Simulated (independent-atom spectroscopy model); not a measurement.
# GaP: photoelectron survey

Material: GaP, density 4.14 g/cm³ (nominal value). Simulated survey. Each area is atoms × Dirac-Hartree-Slater cross section × dipole angular factor (unpolarised light) × TPP-2M mean free path, with flat transmission and tabulated elemental binding energies, so there are no chemical shifts. The TPP-2M gap parameter is 2.3 eV. The tabulated P 2p energy lies about 5 eV above that of elemental phosphorus, near the values of phosphates. Listed are full shells bound by more than 14 eV, with kinetic energy above 150 eV and area above 1 % of the strongest (a doublet is listed only if both partners pass the cuts on binding and kinetic energy, and then whole if its stronger partner passes 1 %); Auger lines and the 2s levels of N, O and F are left out, and shallow levels are bands in real solids.

Input settings:

```yaml
task: "xps"
elements: ["Ga", "P"]
counts: [1, 1]
density: 4.14   # g/cm^3
photon_energy: 1486.7   # eV
source_analyser_angle: 45   # deg
valence_electrons: 8
tpp_gap_parameter: 2.3   # eV
```

Conditions: photon energy 1486.7 eV, 45° between source and analyser.

Peaks as binding energy (eV) (assignment, relative intensity): 16.2 (P 3s, 1.3), 18.7 (Ga 3d, 14.7), 100.0 (Ga 3p3/2, 25.5), 103.5 (Ga 3p1/2, 13.3), 135.3 (P 2p3/2, 10.0), 136.2 (P 2p1/2, 5.1), 159.5 (Ga 3s, 12.4), 189.3 (P 2s, 12.7), 1116.4 (Ga 2p3/2, 100.0), 1143.2 (Ga 2p1/2, 49.3), 1299.0 (Ga 2s, 17.1).

Question: How do the shares of the listed intensity compare with the atomic fractions?

Answer: Ga: 88.8 % of the intensity, 50.0 % of the atoms; P: 11.2 % of the intensity, 50.0 % of the atoms. Subshell cross sections and mean free paths differ from peak to peak.
